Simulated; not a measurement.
According to the unnamed program at the PBEsol level (PAW), InPd in the CsCl type structure (Pm-3m) relaxes to a = 3.247 Å. Its formation energy from the elements is -0.53 eV/atom, with no fitted shifts.

Electronic character: metallic (no gap). Gap from PBEsol with spin–orbit coupling: none (metallic).

The bulk modulus is 1350 kbar. The relaxed-ion elastic constants in GPa are C11 = 158, C12 = 126, C44 = 56.7. The elastic constants imply a Debye temperature near 233 K. The highest mode at Γ lies at 4.34 THz.

Symmetry was held in the PBEsol relaxation. No spin polarisation was allowed. As this level gives no gap, shear constants depend on the k-mesh and smearing (Fermi–Dirac, 0.1 eV here). As this level gives no gap, phonon frequencies hold no LO–TO term and depend on the k-mesh and smearing (Fermi–Dirac, 0.1 eV here). The references are the lowest solids computed at this level, not always the standard phases. Spin–orbit coupling is left out wherever it is not named.

Potentials: the earlier of the program's two PAW sets. The files were generated under PBE; for other functionals the program regenerates the frozen cores, and for LDA and PBEsol the local potential too.
